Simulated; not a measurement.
CdHgC4Se4N4 — N-14 nuclear quadrupole resonance

Cell: a refined structure from the COD whose atoms were relaxed with PBE, the cell held.

Space group I-4 (No. 82); a = 11.6495, c = 4.5128 Å.

```
site  Wyckoff  site symmetry       x       y       z
  Cd       2a           -4..  0.0000  0.0000  0.0000
  Hg       2d           -4..  0.0000  0.5000  0.7500
   C       8g              1  0.0849  0.7713  0.6130
  Se       8g              1  0.1308  0.6438  0.4192
   N       8g              1  0.0554  0.8551  0.7345
```

One atom of each set is listed; the run and its k-mesh use a cell of 14 atoms with edges of 8.54, 8.54, 8.54 Å.

Method: Kohn–Sham DFT, PBE, plane waves and PAW, scalar-relativistic, 420 eV cutoff, Γ-centred 7×7×7 k-points, Fermi–Dirac smearing 0.02 eV.

N-14: I = 1, Q = 20.44 mb (year-2017 value). Static lattice, zero field.

Task: Predict the zero-field N-14 lines of each site.

Result: For I = 1 the lines are ν± = (3/4)|C_Q|(1 ± η/3) and ν₀ = |C_Q|η/2.

```
site  atoms  V_zz (10²¹ V/m²)  C_Q (MHz)     η  line frequencies (MHz)
   N      4             -2.94      -1.45  0.56      0.407, 0.886, 1.29
```

At N V_zz points along the shorter of its two bonds, to C (within 3°).

Without spin–orbit coupling (the program notes it for Cd) the gradients can shift by some per cent, and by up to a factor of two, as the program warns. The database entry as given showed forces above 3 eV/Å or a pressure above 30 GPa, though relaxing it moves no atom far.

The relaxation (6 steps) took 11 min of wall time (11 min of CPU time) and 1.5 GiB at its peak, on 1 thread of Arm Neoverse V2 (aarch64; 28 cores open to the job, memory cap 3.0 GiB, no GPU), a shared host with a load of 0.9 a core.
